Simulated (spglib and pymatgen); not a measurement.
**NbO$_{2}$: one structure**

```cif
data_Nb32O64
_chemical_formula_sum 'Nb32 O64'
_space_group_name_H-M_alt 'I41/a :1'
_space_group_IT_number 88
_space_group_name_Hall 'I 4bw -1bw'
_cell_length_a 13.84986
_cell_length_b 13.84986
_cell_length_c 6.04002
_cell_angle_alpha 90.000
_cell_angle_beta 90.000
_cell_angle_gamma 90.000
loop_
_space_group_symop_operation_xyz
  'x, y, z'
  '-y, x+1/2, z+1/4'
  '-x+1/2, -y+1/2, z+1/2'
  'y+1/2, -x, z+3/4'
  '-x, -y+1/2, -z+1/4'
  'y, -x, -z'
  'x+1/2, y, -z+3/4'
  '-y+1/2, x+1/2, -z+1/2'
  'x+1/2, y+1/2, z+1/2'
  '-y+1/2, x, z+3/4'
  '-x, -y, z'
  'y, -x+1/2, z+1/4'
  '-x+1/2, -y, -z+3/4'
  'y+1/2, -x+1/2, -z+1/2'
  'x, y+1/2, -z+1/4'
  '-y, x, -z'
loop_
_atom_site_label
_atom_site_type_symbol
_atom_site_symmetry_multiplicity
_atom_site_Wyckoff_symbol
_atom_site_fract_x
_atom_site_fract_y
_atom_site_fract_z
_atom_site_occupancy
Nb1 Nb 16 f 0.61379 0.12560 0.09879 1
Nb2 Nb 16 f 0.13484 0.12512 0.09571 1
O1 O 16 f 0.27460 0.12509 0.12599 1
O2 O 16 f 0.23705 0.37482 0.11896 1
O3 O 16 f 0.12581 0.02634 0.37805 1
O4 O 16 f 0.01276 0.37591 0.11598 1
```

Problem. List the strongest reflections for Ag Kα radiation (λ = 0.560885 Å).

Solution. Simulated powder pattern, Ag Kα, λ = 0.560885 Å (kinematic, ideal powder, no thermal factors, no anomalous dispersion; the 30 strongest lines at most, above 1 %, up to 2θ = 30°):

```tsv
2θ (°)	I/Imax (%)	hkl
8.77	2.9	(301)
9.29	100	(400)
9.93	4.4	(321)+(231)
12.53	67	(222)
12.79	2.7	(431)+(341)
13.15	18	(440)
14.16	7.4	(402)
16.84	3.2	(213)+(123)
17.16	2.4	(701)
17.78	4.1	(271)+(721)
18.20	61	(622)+(262)
18.64	21	(800)
18.69	2.6	(413)+(143)
19.54	3.4	(471)+(741)
19.83	2.7	(503)+(343)
20.38	3.5	(253)+(523)
20.87	17	(840)+(480)
21.41	5.6	(004)
21.94	2.9	(453)+(543)
22.18	2.6	(671)+(761)
22.53	19	(662)
23.38	9.2	(404)
25.21	3.3	(444)
26.17	11	(10 2 2)+(2 10 2)
26.49	5.2	(880)
26.94	2.4	(293)+(923)
28.13	4.0	(12 0 0)
28.53	6.6	(804)
29.40	9.2	(6 10 2)+(10 6 2)
29.68	3.8	(12 4 0)+(4 12 0)
```

Coordinates from mp-821 of the Materials Project (computed, not measured). Worked out with spglib and pymatgen to 0.01 Å.
